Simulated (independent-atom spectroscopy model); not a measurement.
# X-ray reflectivity of La / SiO₂

Calculated: specular X-ray reflectivity by Parratt recursion with Névot-Croce roughness and Henke factors; no beam divergence or background; θ is the grazing angle of incidence, not 2θ. Photon energy 8047.8 eV; layers from the top.

| layer | density (g/cm³) | thickness (nm) | roughness of its top (nm) |
| --- | --- | --- | --- |
| La | 5.88 | 46 | 0.29 |
| SiO₂ | 2.2 | substrate | 0.73 |

| θ (°) | log₁₀ R |
| --- | --- |
| 0.07 | -0.03 |
| 0.09 | -0.04 |
| 0.11 | -0.06 |
| 0.13 | -0.07 |
| 0.15 | -0.08 |
| 0.17 | -0.10 |
| 0.19 | -0.11 |
| 0.21 | -0.13 |
| 0.23 | -0.16 |
| 0.25 | -0.19 |
| 0.27 | -0.24 |
| 0.29 | -0.31 |
| 0.31 | -0.44 |
| 0.33 | -0.64 |
| 0.35 | -0.84 |
| 0.37 | -1.06 |
| 0.39 | -1.14 |
| 0.41 | -1.31 |
| 0.43 | -1.52 |
| 0.45 | -1.51 |
| 0.47 | -1.59 |
| 0.49 | -1.85 |
| 0.51 | -1.90 |
| 0.53 | -1.83 |
| 0.55 | -1.95 |
| 0.57 | -2.22 |
| 0.59 | -2.22 |
| 0.61 | -2.11 |
| 0.63 | -2.22 |
| 0.65 | -2.50 |
| 0.67 | -2.52 |
| 0.69 | -2.37 |
| 0.71 | -2.42 |
| 0.73 | -2.68 |
| 0.75 | -2.82 |
| 0.77 | -2.64 |
| 0.79 | -2.60 |
| 0.81 | -2.80 |
| 0.83 | -3.05 |
| 0.85 | -2.93 |
| 0.87 | -2.80 |
| 0.89 | -2.89 |
| 0.91 | -3.16 |
| 0.93 | -3.23 |
| 0.95 | -3.04 |
| 0.97 | -3.01 |
| 0.99 | -3.20 |
| 1.01 | -3.44 |
| 1.03 | -3.32 |
| 1.05 | -3.18 |

The reflectivity stays below one half from 0.29° on. Away from its ends the grid shows 7 minima deeper than 0.02 in log₁₀ R, and log₁₀ R is -3.2 at 1.05°.
